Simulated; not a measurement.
TiS$_{2}$:
Space group P-3m1 (No. 164); a = b = 3.3507 Å, c = 5.6375 Å, α = β = 90.00°, γ = 120.00°

| atom | site | symmetry | x | y | z |
|---|---|---|---|---|---|
| Ti | 1a | -3m. | 0.0000 | 0.0000 | 0.0000 |
| S | 2d | 3m. | 0.6667 | 0.3333 | 0.2527 |

Relaxed at zero pressure with DFT-PBEsol with PAW potentials.

Problem. The volume is raised by 3 % and shape and atoms relax at that volume. What pressure results, and how do the axes share the change?

Solution. -0.5 GPa; a 0.3 %, b 0.3 %, c 2.5 %; the energy rises by 1 meV/atom.

Problem. Give the new structure.

Solution. 
Space group P-3m1 (No. 164); a = b = 3.359 Å, c = 5.778 Å, α = β = 90.00°, γ = 120.00°

| atom | site | symmetry | x | y | z |
|---|---|---|---|---|---|
| Ti | 1a | -3m. | 0.0000 | 0.0000 | 0.0000 |
| S | 2d | 3m. | 0.6667 | 0.3333 | 0.2462 |

The phase is kept; no other phase was compared at this pressure.

Symmetry was held in the PBEsol relaxation. The workflow began spin-polarised and lost its moments. A crystal of weakly bound layers computed without a dispersion correction: the cell and the soft elastic constants depend strongly on that.

Potentials: the earlier of the program's two PAW sets. The files were generated under PBE; for other functionals the program regenerates the frozen cores, and for LDA and PBEsol the local potential too.
